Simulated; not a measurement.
CaF2 in space group Pmc2_1 (No. 26; Ca on 2a, F on 2b, F on 2a) under volume change, plane-wave PAW PBEsol, shape and atoms relaxed at each volume.

| V (Å³/atom) | E − E(relaxed) (meV/atom) | P (GPa) | gap on the k-mesh (eV) |
|---|---|---|---|
| 12.694 | 29.1 | 7.99 | 6.45 |
| 13.112 | 12.3 | 4.95 | 6.42 |
| 13.530 | 2.9 | 2.30 | 6.39 |
| 13.949 | 0.0 | 0.00 | 6.33 |
| 14.367 | 2.6 | -1.98 | 6.27 |
| 14.786 | 10.0 | -3.66 | 6.19 |
| 15.204 | 21.5 | -5.11 | 6.11 |

What does a third-order Birch–Murnaghan fit give for V₀, B₀ and B′?

V₀ = 13.95 Å³/atom, B₀ = 70.4 GPa, B′ = 3.9.

How does the gap respond to pressure near equilibrium?

dE_g/d ln V ≈ -2.0 eV, so dE_g/dP = −(dE_g/d ln V)/B₀ ≈ 28 meV/GPa (for the gap sampled on this mesh).

The workflow started from a Materials Project entry (that database holds measured and hypothetical structures alike); the Crystallography Open Database copy checked does not list it. It is not the phase usual at ambient conditions (space group No. 225). Symmetry was held in the PBEsol relaxation; whether a distortion lowers the energy is not shown.

Potentials: the earlier of the program's two PAW sets. The files were generated under PBE; for other functionals the program regenerates the frozen cores, and for LDA and PBEsol the local potential too.
